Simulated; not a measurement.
Task: ZnSnO3 in space group R3c (No. 161; Zn on 6a, Sn on 6a, O on 18b) is relaxed with the unnamed program at the PBEsol level (PAW). What lattice parameters of the conventional cell result?

Result: a = 5.278 Å, c = 14.011 Å.

Task: Give the free coordinates with the occupied sites.

Result: In one choice of origin and axes:

```csv
atom,site,symmetry,x,y,z
Zn,6a,3.,0.0000,0.0000,0.2050
Sn,6a,3.,0.0000,0.0000,0.4874
O,18b,1,0.0261,0.3685,0.2524
```

Task: Is it a metal or does it have a gap at this level?

Result: A gap of 1.25 eV, direct.

Symmetry was held in the PBEsol relaxation. Scalar-relativistic: spin–orbit coupling is off unless named, which matters more the heavier the elements.

Potentials: the later of the program's two PAW sets.
